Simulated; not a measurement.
Values for one crystal, relaxed and computed with PBE (plane waves, PAW); other levels are named.

```yaml
volume_per_atom: 10.65 Å³
band_gap: 1.86 eV (direct)
Bulk modulus (Birch–Murnaghan fit): 199 GPa
Formation energy from the elements (no fitted shifts): -289 kJ/mol-atom
valence_band_maximum: at Γ
electron_effective_mass: 0.58, 1.2, 1.2 mₑ (principal values)
hole_effective_mass: 3.1, 3.1, 5.5 mₑ (principal values)
```

Question: Which of these materials gives this?
A. TiO2, rutile
B. SnO, wurtzite
C. ZnO, wurtzite
D. CeO2, fluorite

Answer: A, TiO2, rutile

Space group P4_2/mnm (rutile). The PBE relaxation kept the symmetry of its start. No spin polarisation was allowed. The references are the lowest solids computed at this level, not always the standard phases (solids in place of the gases).

Potentials: the later of the program's two PAW sets.
